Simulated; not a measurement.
Relaxed structure of SiF4 on the (110) surface of InP, one molecule per 49.1 Å² (the molecule's atoms stand last):

```
CELL_PARAMETERS angstrom
8.33479 0.00000 0.00000
0.00000 5.89359 0.00000
0.00000 0.00000 26.06400
ATOMIC_POSITIONS crystal
In 0.25000 0.50000 0.30694
In 0.75000 0.50000 0.30694
P 0.50000 0.25000 0.30694
P 0.00000 0.25000 0.30694
In 0.50000 0.00000 0.38688
In 0.00000 0.00000 0.38688
P 0.75000 0.75000 0.38688
P 0.25000 0.75000 0.38688
In 0.75005 0.50212 0.47048
In 0.25007 0.50486 0.47110
P 0.00061 0.25482 0.46739
P 0.49951 0.25479 0.46740
In 0.00197 0.94104 0.53269
In 0.49819 0.94103 0.53272
P 0.25006 0.72155 0.55711
P 0.75009 0.72549 0.55500
Si 0.75116 0.29363 0.65179
F 0.75178 0.10168 0.69396
F 0.75117 0.53097 0.67935
F 0.59445 0.26167 0.61812
F 0.90735 0.26199 0.61784
```

These are results of DFT PBE+D3(BJ), scalar-relativistic, plane waves, PAW, not measurements. Settings: cutoff 420 eV, Γ-centred mesh 2×3×1 on the computed 21-atom cell, Gaussian smearing of 0.05 eV; no spin polarisation. A dipole correction removes the field between periodic images along c.

The slab and the molecular layer are also computed alone at these places.

**Question.** How does the adsorption energy per molecule split into interaction and deformation?

**Answer.** E_ads = -0.387 eV: interaction of the rigid parts -0.395 eV, deformation of the slab +0.007 eV, deformation of the molecule with its lateral interactions +0.001 eV.

**Question.** How much charge moves across the plane at z = 15.31 Å, midway between slab and molecule?

**Answer.** No net charge (under 0.01 e); half the integral of |Δρ| is 0.13 e.

Wall time of the runs, where recorded: PBE+D3(BJ) cell relaxation (2 atoms), 3.2 s on 4 threads; PBE+D3(BJ) single point (3 runs, 5 to 21 atoms), 3.3 to 25 s each on 4 threads; PBE+D3(BJ) relaxation (5 runs, 5 to 21 atoms), 36 s to 13 min each on 1 to 4 threads. They ran on various Arm Neoverse and Intel Xeon processors (where recorded). The times give a sense of scale, and aren't a controlled comparison. Some hosts were shared, and the program was a development build.
